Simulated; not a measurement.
**Is this Ge₈Mo₃W stable against decomposition?**

The calculation used DFT PBE, scalar-relativistic, plane waves, PAW. All cells share a 420 eV cutoff and Γ-centred k meshes spaced at most about 0.3 Å⁻¹ (about 0.25 or finer for metals, 2π included). No spin polarisation.

Energies over the elements count from the elements' standard structures at the same level, with no fitted energy shifts.

These are static total energies at zero pressure. These runs have no spin–orbit coupling, which can matter for W.

The competitors are the elements and 6 reference phases of this chemical system (from databases or known types: Ge2Mo, Ge2W, Ge3Mo5, Ge3W5, GeMo3, MoW), relaxed at the same level; other known phases may be missing.

The candidate was reached from: Mo/W ordered on a cell of Ge2W.

```xyz
12
Lattice="2.3607 -4.1428 0.0000 2.3607 4.1428 0.0000 0.0000 0.0000 9.4426" Properties=species:S:1:pos:R:3 pbc="T T T"
Ge    2.3607   -1.3396    0.0000
Ge    2.3607    2.8003    7.0861
Ge    2.3607   -1.3417    4.7213
Ge    2.3607    2.8003    2.3566
Ge    2.3607    1.3396    0.0000
Ge    2.3607   -2.8003    7.0861
Ge    2.3607    1.3417    4.7213
Ge    2.3607   -2.8003    2.3566
Mo    0.0000    0.0000    0.0000
Mo    2.3607    0.0000    7.0850
Mo    2.3607    0.0000    2.3576
W     0.0000    0.0000    4.7213
```

**Question.** Where does it stand against these competitors?

**Answer.** Not stable. Its formation energy is -0.088 eV/atom. The lowest competing mixture at this composition is this:

```json
{"phase": "Ge", "space group": "-", "source": "element", "share of atoms": "0.1667", "ΔE_f (eV/atom)": "-0.0032"}
{"phase": "W", "space group": "-", "source": "element", "share of atoms": "0.0833", "ΔE_f (eV/atom)": "0.000"}
{"phase": "Ge2Mo", "space group": "Pnma (No. 62)", "source": "COD", "share of atoms": "0.7500", "ΔE_f (eV/atom)": "-0.162"}
```

The lowest database cell of Ge (-0.0032) lies slightly below the reference, hence the non-zero entry.

The mixture lies at -0.122 eV/atom, and the candidate lies 34 meV/atom above it. The candidate matches no cell in the subsets of the Crystallography Open Database and the Materials Project at hand. That margin is within the range where metastable phases are often made. Checks: no imaginary mode on a 2×2×1 q mesh.
